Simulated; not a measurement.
Relaxed candidate structures of CrI3:

A. Im-3m (No. 229), cI8, AFLOW prototype A3B_cI8_229_b_a (as in H3S); a = 6.6373 Å, b = 6.6373 Å, c = 6.6373 Å, α = 90.00°, β = 90.00°, γ = 90.00°; I 6b (0.000, 0.000, 0.500); Cr 2a (0.000, 0.000, 0.000); ferromagnetic

B. Pm-3m (No. 221), cP4, ReO3 type; a = b = c = 5.5537 Å, α = β = γ = 90.00°; Cr 1a (0.000, 0.000, 0.000); I 3d (0.000, 0.000, 0.500); ferromagnetic

C. P2/m (No. 10), mP4; a = 4.581 Å, b = 5.298 Å, c = 9.006 Å, α = 90.00°, β = 94.68°, γ = 90.00°; Cr 1e (0.500, 0.500, 0.000); I 1d (0.500, 0.000, 0.000); I 2m (0.135, 0.000, 0.641); ferromagnetic

D. Cmmm (No. 65), oS8; a = 3.887 Å, b = 15.409 Å, c = 5.702 Å, α = β = γ = 90.00°; Cr 2a (0.000, 0.000, 0.000); I 2d (0.500, 0.500, 0.500); I 4i (0.000, 0.376, 0.000); ferromagnetic

Problem. Rank these by energy per atom (lowest first), as r2SCAN (plane waves to 500 eV, PAW, scalar-relativistic) gives it.

Solution. D (reference), B (+0.24 eV/atom), C (+0.69 eV/atom), A (+0.80 eV/atom)

Problem. Which candidates are metallic at this level, and what gaps do the others have?

Solution. No gap: A, B, D. C: 0.54 eV; its edges lie in opposite spin channels (no spin-orbit coupling).

 2 generated cells of layers, chains or molecules, poorly bound without dispersion, are left out. Each run could gain symmetry but not lose that of its start, so entries can be saddle points. Known forms of CrI3 include space group No. 148. That form is not among the structures calculated here. All of these are generated cells (placed on structure types, drawn at random, substituted or restacked) that were not matched to a known phase here. Each structure is listed in the lowest spin state found for it. Static energies at zero pressure. Each cell has its own k-point mesh; energy differences are given only to the digits this allows. Spin states reached: ferromagnetic; spin orders were not searched systematically. No dispersion correction is included, so spacings between layers, chains or molecules are soft and tend to come out too large. Spin-orbit coupling is missing; with elements this heavy it can move band edges by tenths of an eV or more.
